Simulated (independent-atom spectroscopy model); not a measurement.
X-ray reflectivity of V / CaF₂ / AlAs / LiF / InP

Calculated: specular X-ray reflectivity by Parratt recursion with Névot-Croce roughness and Henke factors; no beam divergence or background; θ is the grazing angle of incidence, not 2θ. Photon energy 17479.3 eV; layers from the top.

| layer | density (g/cm³) | thickness (nm) | roughness of its top (nm) |
| --- | --- | --- | --- |
| V | 6.07 | 23.6 | 0.48 |
| CaF₂ | 2.82 | 3.95 | 0.24 |
| AlAs | 3.66 | 1.88 | 0.63 |
| LiF | 2.38 | 4.67 | 0.43 |
| InP | 4.81 | substrate | 0.63 |

(θ (°), log₁₀ R): (0.060, -0.01), (0.070, -0.01), (0.080, -0.01), (0.090, -0.01), (0.100, -0.02), (0.110, -0.02), (0.120, -0.02), (0.130, -0.04), (0.140, -0.04), (0.150, -0.07), (0.160, -0.16), (0.170, -0.70), (0.180, -1.28), (0.190, -0.92), (0.200, -1.08), (0.210, -1.35), (0.220, -1.48), (0.230, -1.66), (0.240, -2.12), (0.250, -2.21), (0.260, -1.73), (0.270, -1.55), (0.280, -1.61), (0.290, -1.94), (0.300, -2.85), (0.310, -2.99), (0.320, -2.16), (0.330, -1.94), (0.340, -1.96), (0.350, -2.19), (0.360, -2.69), (0.370, -3.66), (0.380, -3.23), (0.390, -2.79), (0.400, -2.65), (0.410, -2.64), (0.420, -2.69), (0.430, -2.80), (0.440, -3.04), (0.450, -3.50), (0.460, -4.05), (0.470, -3.43), (0.480, -3.05), (0.490, -2.91), (0.500, -2.95), (0.510, -3.16), (0.520, -3.60), (0.530, -4.17), (0.540, -3.91), (0.550, -3.61), (0.560, -3.54), (0.570, -3.58), (0.580, -3.61), (0.590, -3.57), (0.600, -3.56), (0.610, -3.67), (0.620, -4.02), (0.630, -5.06), (0.640, -4.42), (0.650, -3.77)

The reflectivity stays below one half from 0.17° on. Away from its ends the grid shows 8 minima deeper than 0.02 in log₁₀ R, and log₁₀ R is -3.8 at 0.65°.
